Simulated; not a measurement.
CdGa2Te4:
```xyz
7
Lattice="-3.1337 3.1337 6.0043 3.1337 -3.1337 6.0043 3.1337 3.1337 -6.0043" Properties=species:S:1:pos:R:3 pbc="T T T"
Cd     0.0000     0.0000     0.0000
Ga     3.1337     0.0000     3.0022
Ga     0.0000     0.0000     6.0043
Te     4.5461     1.5852    -1.6569
Te     1.5852     1.7213     1.6569
Te    -1.4124     1.5485     4.3474
Te     1.5485     1.4124     7.6613
```

Relaxed with PBE. Special points in fractions of this cell's reciprocal vectors: Γ (0.000, 0.000, 0.000); X (0.000, 0.000, 0.500); P (0.250, 0.250, 0.250); N (0.000, 0.500, 0.000); M (0.500, 0.500, -0.500); S (0.318, 0.682, -0.318); S0 (-0.318, 0.318, 0.318); R (-0.136, 0.136, 0.500); G (0.500, 0.500, -0.136).

List the band energies nearest the valence-band maximum at these points for PBE in a plane-wave PAW code.

In eV from the valence-band maximum; about four levels below and three above (degenerate sets whole), none deeper than 8.9 eV; points with the same levels are listed once.

```
k                        below                above
-  ---------------------------  -------------------
Γ  -1.68 -1.68 -0.13 0.00 0.00       1.05 1.86 2.52
X      -0.88 -0.70 -0.47 -0.43       1.26 1.45 2.84
P      -0.87 -0.84 -0.66 -0.63       1.69 1.94 2.28
N      -1.52 -1.10 -0.97 -0.42       2.24 2.51 3.34
M      -1.26 -1.26 -0.84 -0.84  1.39 1.50 2.46 2.46
S      -1.42 -1.32 -0.64 -0.47       1.81 2.36 2.96
R      -0.97 -0.75 -0.72 -0.51       1.56 1.76 3.02
```

Space group I-4. The workflow started from a Materials Project entry (that database holds measured and hypothetical structures alike); the Crystallography Open Database files this formula in space group No. 82, but the cells were not matched. Its standing as an ambient phase is unchecked. Symmetry was held in the PBE relaxation; whether a distortion lowers the energy is not shown. Scalar-relativistic: spin–orbit coupling is off unless named, which matters more the heavier the elements.

Potentials: the earlier of the program's two PAW sets.
